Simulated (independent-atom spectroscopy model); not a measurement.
Calculated thin-foil intensities (RBEB ionisation, xraylib yields and rates) for an ideal detector. Only a fixed set of main lines is modelled (Kα, Kβ; from Sc Lℓ, Lη, Lα, Lβ1-4,6,15, Lγ1-3; from Gd Mα and Mβ, which are rough), and Siegbahn partners within 80 eV are merged at their weighted mean. Lines under 0.5 % are left out. Conditions: 200 keV beam, spectrum up to 20 keV.

Question: Every element of the compound shows at least one peak. Which elements are present, and in what ratio?

| energy (keV) | relative intensity |
| --- | --- |
| 1.293 | 4.3 |
| 1.339 | 1.6 |
| 1.481 | 100.0 |
| 1.482 | 1.4 |
| 1.523 | 0.50 |
| 1.526 | 43.0 |
| 1.542 | 0.51 |
| 1.598 | 5.8 |
| 1.694 | 33.8 |
| 1.752 | 14.5 |
| 1.823 | 2.0 |
| 2.121 | 25.0 |
| 2.195 | 25.5 |
| 2.203 | 13.4 |
| 2.281 | 13.6 |
| 8.494 | 0.83 |
| 8.722 | 0.84 |
| 9.628 | 1.7 |
| 9.713 | 14.9 |
| 9.899 | 1.7 |
| 9.989 | 14.7 |
| 11.205 | 0.76 |
| 11.443 | 5.9 |
| 11.561 | 0.75 |
| 11.583 | 3.1 |
| 11.610 | 0.87 |
| 11.824 | 5.8 |
| 11.908 | 70.2 |
| 11.923 | 3.1 |
| 11.992 | 0.85 |
| 13.290 | 10.7 |
| 13.375 | 20.9 |
| 13.382 | 1.2 |
| 13.469 | 0.81 |
| 13.830 | 1.2 |
| 14.958 | 3.3 |

In this model the signal per atom, relative to the largest, is 0.654 for the peak at 1.481, 0.664 for the peak at 1.694, 0.981 for the peak at 2.121, 1.00 for the peak at 2.195.

Answer: Rb₂HgAuBr₆. Assignments: 1.293 Br Lℓ, 1.339 Br Lη, 1.481 Br Lα1,2, 1.482 Rb Lℓ, 1.523 Br Lβ6, 1.526 Br Lβ1, 1.542 Rb Lη, 1.598 Br Lβ3,4, 1.694 Rb Lα1,2, 1.752 Rb Lβ1, 1.823 Rb Lβ3,4, 2.121 Au Mα1,2, 2.195 Hg Mα1,2, 2.203 Au Mβ, 2.281 Hg Mβ, 8.494 Au Lℓ, 8.722 Hg Lℓ, 9.628 Au Lα2, 9.713 Au Lα1, 9.899 Hg Lα2, 9.989 Hg Lα1, 11.205 Au Lβ4, 11.443 Au Lβ1, 11.561 Hg Lβ4, 11.583 Au Lβ2,15, 11.610 Au Lβ3, 11.824 Hg Lβ1, 11.908 Br Kα1,2, 11.923 Hg Lβ2,15, 11.992 Hg Lβ3, 13.290 Br Kβ1,3, 13.375 Rb Kα1,2, 13.382 Au Lγ1, 13.469 Br Kβ2, 13.830 Hg Lγ1, 14.958 Rb Kβ1,3. Intensity over signal per atom gives Br 100.0/0.654 ≈ 150, Rb 33.8/0.664 ≈ 51, Au 25.0/0.981 ≈ 25, Hg 25.5/1.00 ≈ 25, in the ratio 6 : 2 : 1 : 1.
